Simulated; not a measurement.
# PaAuGe in the BaPtSb-type structure

Method: PBEsol, scalar-relativistic; collinear spin; PAW, 420 eV, Γ-centred 8×8×8 mesh, 0.05 eV Gaussian smearing. The datasets are the program's generated set soft_2.

```
Pa Au Ge
1.0
     4.31210    0.00000    0.00000
    -2.15605    3.73439    0.00000
     0.00000    0.00000    3.83397
Pa Au Ge
1 1 1
Direct
  0.00000 0.00000 0.00000
  0.66667 0.33333 0.50000
  0.33333 0.66667 0.50000
```

This is a trial structure made by placing the elements on a prototype's sites, so it needn't be the stable form.

Magnetic state: non-magnetic, site spin moments none.

The run above is the reference. The same cell was run again with other input settings; several of them aren't fit for production, so the rows show the settings' effect and aren't properties of the material.

| keys changed | outcome | ΔE (meV/atom) | P (GPa) | gap on the mesh (eV) | cell moment (μB) | largest force component (eV/Å) | SCF iterations | rough core-seconds | new warnings |
| --- | --- | --- | --- | --- | --- | --- | --- | --- | --- |
| none (reference) | converged | 0.0 | 0.0 | 0 (bands touch) | 0.00 | 0.000 | – | – | – |
| scf.initial_density.chi_scale: 0.0 | converged | 0.0 | 0.0 | 0 (bands touch) | 0.00 | 0.000 | 12 | 25 | – |

ΔE is the energy with the smearing extrapolated to zero. It is left out where the change alters the Hamiltonian or the spin treatment. The varied runs start from atomic densities (corrected by the program's trained start where that serves), with the default search for lower states unless a row changes it.

What happens with these changes: hamiltonian.pseudopotentials: {"kind": "paw", "source": "jth"}; hamiltonian.xc: "pbesol" → "rpbe"?

outcome refused, SCF iterations 0, rough core-seconds 0.1.

Changing scf.initial_density.chi_scale only steers the path to self-consistency, so the energy stays within 0.5 meV/atom.

1 further run (cut off, refused for memory, with changed atoms or starts, or in doubt) is left out.

Of the reference: For elements this heavy, spin–orbit coupling would shift levels and gaps; it isn't included here. The run wasn't fully tested for a lower electronic state. The starting moments died out; a magnetic state reached from other starts isn't excluded.

Hardware used for the timed run behind this: 4 threads of Arm Neoverse V2. The host was shared with other jobs. The program was a development build.
